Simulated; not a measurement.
Input file for the program:

Input:
```yaml
crystal:
  lattice:
    - [-1.9488736519, 1.9488736519, 1.9488736519]
    - [1.9488736519, -1.9488736519, 1.9488736519]
    - [1.9488736519, 1.9488736519, -1.9488736519]
  atoms:
    - { symbol: Tl, position: [0.0, 0.0, 0.0] }
kpoints:
  mp_grid: { grid: [15, 15, 15] }
  band_path:
    path:
      - [[0.0, 0.0, 0.0], [0.5, -0.5, 0.5], [0.0, 0.0, 0.5], [0.0, 0.0, 0.0], [0.25, 0.25, 0.25], [0.5, -0.5, 0.5]]  # Γ-H-N-Γ-P-H
      - [[0.25, 0.25, 0.25], [0.0, 0.0, 0.5]]  # P-N
    npoints: 18
hamiltonian:
  xc: r2scan
  dispersion: d4
  pseudopotentials: { kind: paw }
scf:
  n_extra_bands: 8
  convergence: { dr2_threshold: 0.0000000001 }
  occupations: { method: gaussian, width: 0.1 }
checkpoint: { write: metal.run }
output:
  forces: true
  stress: true
  eigenvalues: true
  cutoff_correction: 700 eV
  dos:
    e_range: [-15.0, 12.0]
    de: 0.05
    nscf_kmesh: { grid: [22, 22, 22] }
    projected: { site_lists: { cell: [Tl] } }
```

Output (shortened):

```
Pseudopotential: Tl, paw, valence charge 13
Functional definition: r2SCAN
Crystal: 1 atoms, lattice volume = 29.608 Å³
Basis set: ecut = 500 eV, 767 PW (Γ), exchange–correlation on 100×100×100 points (64 copies of the dense FFT grid, shifted against one another)
Bands: 15, of which v1, the nominal top of the filled ones, is band 7 counted from 1 (6 counted from 0)
Symmetry: 48 space group operations
Space group: Im-3m (ITA 229), of the structure as read, at distance tolerance 3.1e-5 Å
k-points: 120 of 3375
SCF iter   1: F=—  HF=-11458.697021 eV  |F-HF|=—  |Δ(HF+E_count)|=         —  Δρ=7.61e-3  dr2=1.49e-2  dr2_τ=5.71e-3  ethr=1.77e-3  ⟨swp⟩=5.8  Hψ=11016  notcnv=0  defer=144
preconditioner: auto → Kerker (q_TF=auto, 2.379 Å⁻¹)
SCF iter   2: F=—  HF=-11458.693284 eV  |F-HF|=—  |Δ(HF+E_count)|=   3.74e-3  Δρ=3.35e-3  dr2=3.20e-3  dr2_τ=2.02e-4  ethr=1.15e-4  ⟨swp⟩=2.7  Hψ=3660  notcnv=0  defer=300
SCF iter   3: F=—  HF=-11458.692416 eV  |F-HF|=—  |Δ(HF+E_count)|=   8.68e-4  Δρ=4.88e-4  dr2=6.97e-5  dr2_τ=4.93e-6  ethr=2.46e-5  ⟨swp⟩=2.1  Hψ=2178  notcnv=0  defer=300
SCF iter   4: F=—  HF=-11458.692520 eV  |F-HF|=—  |Δ(HF+E_count)|=   1.05e-4  Δρ=1.87e-4  dr2=1.37e-5  dr2_τ=2.31e-7  ethr=5.36e-7  ⟨swp⟩=2.8  Hψ=2267  notcnv=0  defer=300
SCF iter   5: F=—  HF=-11458.692532 eV  |F-HF|=—  |Δ(HF+E_count)|=   1.19e-5  Δρ=3.84e-5  dr2=5.18e-7  dr2_τ=2.57e-8  ethr=1.05e-7  ⟨swp⟩=2.6  Hψ=2159  notcnv=0  defer=300
SCF iter   6: F=—  HF=-11458.692534 eV  |F-HF|=—  |Δ(HF+E_count)|=   2.14e-6  Δρ=9.38e-6  dr2=1.86e-8  dr2_τ=8.42e-10  ethr=3.98e-9  ⟨swp⟩=2.8  Hψ=2231  notcnv=0  defer=300
SCF iter   7: F=—  HF=-11458.692534 eV  |F-HF|=—  |Δ(HF+E_count)|=   4.78e-8  Δρ=1.40e-6  dr2=5.26e-10  dr2_τ=1.47e-11  ethr=1.43e-10  ⟨swp⟩=2.1  Hψ=2226  notcnv=0  defer=300
SCF iter   8: F=-11458.692534 eV  HF=-11458.692534 eV  |F-HF|=1.82e-11  |Δ(HF+E_count)|=  6.93e-10  Δρ=2.25e-7  dr2=8.60e-12  dr2_τ=9.66e-13  ethr=1.00e-12  ⟨swp⟩=9.6  Hψ=7790  notcnv=0
SCF 1 converged in 8 iterations: F = -11458.692534 eV  dr2 = 8.60e-12
NSCF: frozen V_eff on 110 k-points
NSCF: frozen V_eff on 328 k-points
SCF converged after 8 iterations
Free energy (F): -11458.692534 eV
Harris-Foulkes:  -11458.692534 eV  (|F-HF|=1.82e-11)
Internal energy: -11458.689617 eV  (E = F + TS)
E sigma→0 (E₀):  -11458.691075 eV
Entropy (-TS):   -0.002918 eV (-2.918 meV/atom)
Estimated correction to a cutoff of 700 eV: -0.000278 eV
Fermi energy:    9.989025 eV
--- Per-component energies (eV) ---
  E_band       = -4.913158
  E_kinetic    = 334.343433
  E_local      = -897.329454  (includes V_loc(G=0)·N_el)
  E_nonlocal   = 317.290765
  E_hartree    = 332.409155
  E_xc         = -218.611394
  E_vxc        = -156.706814  (∫ρ·V_xc dr)
  E_paw        = -10191.650936  (= ΣΔE_a)
  E_vpaw       = -279.393489  (= ΣTr[D̂ρ^β])
  E_aug_tail   = 0.000017  (compensation charges beyond the density's cutoff)
  E_vtau       = 12.063980  (kinetic-family band-sum trace: ∫τ·v_τ [+ j·A + Jᵃ·Aᵃ] dr)
  E_ewald      = -1136.069092
  E_disp       = -0.111873  (pairwise vdW)
  E_core_change = 1.039761  (= ΣΔE_core)
  E_smearing   = -0.002918  (= −TS)
  E_closure    =  0.000000  (closes the sum)
  Σ components = -11458.692534   (vs F -11458.692534, Δ=0.00e0)
  [band-id]    e_kinetic+e_local+e_nonlocal+2·e_hartree+e_vxc+e_vpaw+e_augmentation_tail+e_vtau = -4.913251   (vs E_band -4.913158, Δ=-9.30e-5)
--- Forces (eV/Å), atoms counted from 1 ---
  atom   1  Tl     0.00000000     0.00000000     0.00000000
  max |Σ_I F_I| component: 0.0 eV/Å
--- Stress (GPa, compression-positive) ---
        0.000324       0.000000       0.000000
        0.000000       0.000324       0.000000
        0.000000       0.000000       0.000324
  P = ⅓ Tr σ = 0.0003 GPa (0.003 kbar)
--- Band table (eV; the first three rows and the last of 120) ---
  k-point 0: bands = ["-2.3487", "-2.3487", "-2.3487", "-1.9379", "-1.9379", "-0.3200", "20.6510", "20.6510", "20.6510", "22.7714", "22.7714", "22.7714", "25.9470", "26.1105", "26.1105"]
  k-point 1: bands = ["-2.3562", "-2.3427", "-2.3214", "-1.9462", "-1.9381", "-0.2187", "19.5906", "20.2756", "20.4513", "22.3279", "22.6607", "22.7184", "26.2493", "26.5119", "26.6171"]
  k-point 2: bands = ["-2.3774", "-2.3317", "-2.2433", "-1.9673", "-1.9386", "0.0902", "17.4405", "19.4016", "19.8850", "21.7271", "22.4032", "22.8440", "26.3107", "27.4308", "27.7075"]
  k-point 119: bands = ["-2.5255", "-2.5195", "-1.7431", "-1.7431", "-1.7390", "7.7669", "11.3953", "11.4298", "11.4298", "16.7393", "17.0038", "28.5674", "31.8423", "31.8423", "31.8805"]
```

Cost: around 19 core-seconds (rough) on shared cores.

This is a known high-temperature phase of the composition, computed here at zero pressure and temperature. Symmetry was held in the r²SCAN+D4 relaxation; its stability against distortions is not shown here. The pairwise dispersion correction was not fitted to metals. Scalar-relativistic: spin–orbit coupling is off unless named, which matters more the heavier the elements.

Potentials: the later of the program's two PAW sets.

The program is a plane-wave DFT code.
